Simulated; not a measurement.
From formation energies to a reaction energy: ZrMo2C2

These are results of an electronic-structure code, DFT PBE, scalar-relativistic, plane waves, PAW, not measurements. Settings: cutoff 420 eV, Γ-centred meshes spaced at most about 0.3 Å⁻¹, and about 0.25 Å⁻¹ or finer for metals (2π included), Gaussian smearing. No spin polarisation.

The zero of energy is the elements' standard structures at the same level; no fitted shifts are applied.

These are static total energies at zero pressure. The reference form of C is held partly by dispersion forces, which this level lacks.

A trial structure of ZrMo2C2 (reached from: CeSb2Pd2 type (P4/nmm); relaxed: space group P4/nmm (No. 129), a = 4.163 Å, c = 7.267 Å) has a formation energy of 0.092 eV/atom. At its composition the lowest mixture among the elements and 10 reference phases computed alike (others may be missing) consists of these:

```json
{"phase": "Mo2C (Pbcn)", "source": "Materials Project", "ΔE_f (eV/atom)": "-0.140"}
{"phase": "ZrC (Fm-3m)", "source": "textbook type", "ΔE_f (eV/atom)": "-0.858"}
```

Question: Write the balanced decomposition and find its energy per atom, per formula unit and per mole of formula units.

Answer: Balancing Zr, Mo and C gives ZrMo2C2 → Mo2C + ZrC. The left side holds 5 atoms, and the products take 3/5 (Mo2C) and 2/5 (ZrC) of them. The mixture therefore lies at 3/5 × (-0.140) + 2/5 × (-0.858) = -0.427 eV/atom. The reaction energy is -0.427 − (0.092) = -0.519 eV/atom. Times 5 atoms that is -2.595 eV per ZrMo2C2, and times 96.485 it is -250 kJ per mole of ZrMo2C2. Decomposition is downhill, so the trial structure is unstable against this mixture.
